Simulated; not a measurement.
CdSiP2 (chalcopyrite)

```
CELL_PARAMETERS angstrom
     -2.86195     2.86195     5.29123
      2.86195    -2.86195     5.29123
      2.86195     2.86195    -5.29123
ATOMIC_POSITIONS crystal
  Cd 0.75000 0.25000 0.50000
  Cd 0.00000 0.00000 0.00000
  Si 0.25000 0.75000 0.50000
  Si 0.50000 0.50000 0.00000
  P  0.17057 0.12500 0.54557
  P  0.57943 0.62500 0.45443
  P  0.37500 0.82943 0.95443
  P  0.87500 0.42057 0.04557
```

E(V) scan at fixed shape, V₀ the volume above. The atoms relax within the cell's symmetry.

Computed with PBE (plane waves to 420 eV, PAW, scalar-relativistic). k mesh 8×8×8 (Γ-centred), Fermi-Dirac smearing 0.05 eV. The energy includes the smearing's −TS. With the shape held, the modulus is that of even scaling; a crystal free to change shape is softer. CdSiP2 was relaxed with its symmetry unable to fall. Relaxed CdSiP2 has the space group of a phase filed in the COD or a table of measured cells, and wasn't matched to it further. The zero of ΔE is the relaxed starting cell.

| V (Å³/atom) | ΔE (meV/atom) |
|---|---|
| 19.503 | 61.3 |
| 19.936 | 37.6 |
| 20.369 | 20.3 |
| 20.803 | 8.7 |
| 21.236 | 2.1 |
| 21.670 | 0.0 |
| 22.103 | 2.0 |
| 22.536 | 7.5 |
| 22.970 | 16.4 |
| 23.403 | 28.0 |
| 23.837 | 42.3 |

### Question
What is the fitted pressure derivative B₀′?

### Answer
4.6.

### Question
What bulk modulus at fixed cell shape B₀ follows from a third-order Birch-Murnaghan fit?

### Answer
74.6 GPa. Check by three points about V = 21.670 Å³/atom, step 0.433: d²E/dV² ≈ (2.1 − 2·0.0 + 2.0) meV / 0.433² = 0.0218 eV/Å⁶, and V·d²E/dV² × 160.2 = 75.8 GPa.

(Under strain, the slope of the energy per volume gives the stress and its curvature an elastic modulus.)
